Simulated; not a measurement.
Input:

TiO₂:
```xyz
12
Lattice="5.9753 0.0000 0.0000 0.0000 3.7714 0.0000 0.0000 0.0000 9.0445" Properties=species:S:1:pos:R:3 pbc="T T T"
Ti     2.9558     0.9428     7.8141
Ti     3.0195     2.8285     1.2305
Ti     0.0318     2.8285     3.2918
Ti     5.9435     0.9428     5.7527
O      2.7936     2.8285     8.2975
O      3.1817     0.9428     0.7471
O      0.1941     0.9428     3.7752
O      5.7813     2.8285     5.2693
O      4.4691     0.9428     6.8675
O      1.5063     2.8285     2.1770
O      4.4939     2.8285     2.3453
O      1.4814     0.9428     6.6993
```

This is the PBE-relaxed structure.

Task: All from plane-wave PAW PBE, unless another level is named. Estimate the highest zone-centre frequency (without LO–TO term).

Result: 981 cm⁻¹.

Task: And the vibrational entropy at 300 K?

Result: 19.3 J/(K·mol of atoms).

Task: Predict the zero-point energy.

Result: 70.3 meV/atom.

Space group Pnma. The first step of the workflow began from a Materials Project structure, measured or hypothetical; the Crystallography Open Database files this formula in space group No. 62, but the cells were not matched. It is not the phase usual at ambient conditions (space group No. 61, 136, 141). The PBE relaxation kept the symmetry of its start; phonons on a q-mesh show no instability. The run is not spin-polarised.

Potentials: the later of the program's two PAW sets.
